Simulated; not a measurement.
## Fields on a plane of CdSiP2 (chalcopyrite)

```xyz
8
Lattice="-2.8620 2.8620 5.2912 2.8620 -2.8620 5.2912 2.8620 2.8620 -5.2912" Properties=species:S:1:pos:R:3 pbc="T T T"
Cd     0.0000     2.8620     2.6456
Cd     0.0000     0.0000     0.0000
Si     2.8620     0.0000     2.6456
Si     0.0000     0.0000     5.2912
P      1.4310     1.6918    -1.3228
P      1.4310     1.1701     3.9684
P      4.0321     1.4310     1.3228
P     -1.1701     1.4310     6.6140
```

The slice is a (1 0 -1) plane (indices of the conventional cell) through the point (0.375, 0.829, 0.954) (fractional), spanned by u = [101] and v = [121] in vectors of this cell: u (5.72 Å) and v (12.03 Å, at 90° to u). It covers one period; positions are fractions (u, v).

Atoms on it: P at (0.00, 0.00); P at (0.50, 0.50). Other atoms lie within 1 Å of the plane.

Computed with PBE (plane waves to 420 eV, PAW, scalar-relativistic). k mesh 8×8×8. Near the nuclei the fields are pseudised (PAW); where an atom keeps semicore shells as valence, they peak there. CdSiP2 was relaxed with its symmetry unable to fall. Relaxed CdSiP2 has the space group of a phase filed in the COD or a table of measured cells, and wasn't matched to it further.

```
|*:-+-.. .*|
|.:*@+:.  .|
|:#%++:.. .|
|:+**+:....|
|.:.::.....|
|.::...... |
|.:........|
|....::. ..|
|.::-++: ..|
|...:= =:..|
|.. .**:-+-|
|:.  ..:*@+|
|:.. .:#%++|
|:....:+**+|
|......:.::|
|.... .::..|
|......:...|
|:. ......:|
|+: ...::-+|
| =:.....:=|
```
Scale: ten equal steps from 0.000 (start of ' ') to 0.050 (end of '@'), in the order ' .:-=+*#%@'. Values: density of the lowest conduction band (whole band as if filled, smooth part) in e/Å³. The map has 10 points along u (one character each, u = 0 at the left) and 20 along v (v = 0 in the bottom row). 

```
|**@@%%--..    ..##%%|
|%%@@##--++..    ::**|
|::++xxxx##--        |
|::********--..    ..|
|####**--::::......==|
|@@%%==    ....::::--|
|%%##--    ....--::::|
|----....==##++......|
|    ..++##**@@##..  |
|    ::##++xx++##::  |
|    ..##%%**@@%%--..|
|..    ::**%%@@##--++|
|--        ::++xxxx##|
|--..    ..::********|
|::......==####**--::|
|....::::--@@%%==    |
|....--::::%%##--    |
|##++......----....==|
|**@@##..      ..++##|
|xx++##::      ::##++|
```
Scale: ten equal steps from 0.02 (start of ' ') to 0.91 (end of '@'), in the order ' .:-=+*#%@'. Values: electron localisation function (ELF). The map has 10 points along u (two characters each, u = 0 at the left) and 20 along v (v = 0 in the bottom row). Points within 0.5 Å of a nucleus are blanked (x), as the pseudised field means little there.
